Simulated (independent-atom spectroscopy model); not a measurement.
Simulated without chemical shifts from Dirac-Slater cross sections, dipole angular factors and TPP-2M paths; analyser transmission is flat. The TPP-2M gap parameter is 2.4 eV. Listed are full shells bound by more than 14 eV, with kinetic energy above 150 eV and area above 1 % of the strongest (a doublet is listed only if both partners pass the cuts on binding and kinetic energy, and then whole if its stronger partner passes 1 %); Auger lines and the 2s levels of N, O and F are left out, and shallow levels are bands in real solids. Conditions: photon energy 1486.7 eV, 45° between source and analyser; density 3.21 g/cm³.

**Question.** Every element of the compound shows at least one peak. Which elements are present, and in what ratio?

```
binding energy (eV)  relative intensity
               18.0                 5.2
               99.2                67.1
               99.8                34.2
              149.7               100.0
              284.2                95.3
```

In this model the signal per atom, relative to the largest, is 0.953 for the peak at 284.2, 1.00 for the peak at 149.7.

**Answer.** SiC. Assignments: 18.0 C 2s, 99.2 Si 2p3/2, 99.8 Si 2p1/2, 149.7 Si 2s, 284.2 C 1s. Intensity over signal per atom gives C 95.3/0.953 ≈ 100, Si 100.0/1.00 ≈ 100, in the ratio 1 : 1.
